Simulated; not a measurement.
# From formation energies to a reaction energy: Ga3Pt2

Method: DFT PBE, scalar-relativistic, plane waves, PAW. All cells share a 420 eV cutoff and Γ-centred k meshes spaced at most about 0.3 Å⁻¹ (about 0.25 or finer for metals, 2π included). No spin polarisation.

Energies over the elements count from the elements' standard structures at the same level, with no fitted energy shifts.

These are static total energies at zero pressure. Spin–orbit coupling, which can matter for Pt, is left out.

A trial structure of Ga3Pt2 (reached from: random cell; relaxed: space group P4/mmm (No. 123), a = 5.012 Å, c = 4.875 Å) has a formation energy of -0.178 eV/atom. At its composition the lowest mixture among the elements and 8 reference phases computed alike (others may be missing) consists of these:

```csv
phase,source,ΔE_f (eV/atom)
Ga2Pt (Fm-3m),COD,-0.573
GaPt (P2_13),Materials Project,-0.622
```

**Question.** Write the balanced decomposition and find its energy per atom, per formula unit and per mole of formula units.

**Answer.** Balancing Ga and Pt gives Ga3Pt2 → Ga2Pt + GaPt. The left side holds 5 atoms, and the products take 3/5 (Ga2Pt) and 2/5 (GaPt) of them. The mixture therefore lies at 3/5 × (-0.573) + 2/5 × (-0.622) = -0.593 eV/atom. The reaction energy is -0.593 − (-0.178) = -0.415 eV/atom. Times 5 atoms that is -2.075 eV per Ga3Pt2, and times 96.485 it is -200 kJ per mole of Ga3Pt2. Decomposition is downhill, so the trial structure is unstable against this mixture.
